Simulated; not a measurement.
CdF₂:
```cif
data_CdF2
_chemical_formula_sum 'Cd1 F2'
_space_group_name_H-M_alt 'P 1'
_space_group_IT_number 1
_cell_length_a 3.80708
_cell_length_b 3.80708
_cell_length_c 3.80708
_cell_angle_alpha 60.000
_cell_angle_beta 60.000
_cell_angle_gamma 60.000
loop_
_space_group_symop_operation_xyz
  'x, y, z'
loop_
_atom_site_label
_atom_site_type_symbol
_atom_site_fract_x
_atom_site_fract_y
_atom_site_fract_z
_atom_site_occupancy
Cd1 Cd 0.00000 0.00000 0.00000 1
F1 F 0.25000 0.25000 0.25000 1
F2 F 0.75000 0.75000 0.75000 1
```

Relaxed with PBEsol.

Decompose the optical modes at the zone centre into irreducible representations, and say which are infrared and Raman allowed.

Point group m-3m: Γ_opt = T1u + T2g. Infrared: T1u. Raman: T2g.

Assign frequencies (DFPT, PBEsol in a plane-wave PAW code; without the LO–TO term).

T1u 215, T2g 301 cm⁻¹.

Space group Fm-3m (fluorite). The cell was relaxed with PBEsol under the symmetry of its start.

Potentials: the earlier of the program's two PAW sets. The files were generated under PBE; for other functionals the program regenerates the frozen cores, and for LDA and PBEsol the local potential too.
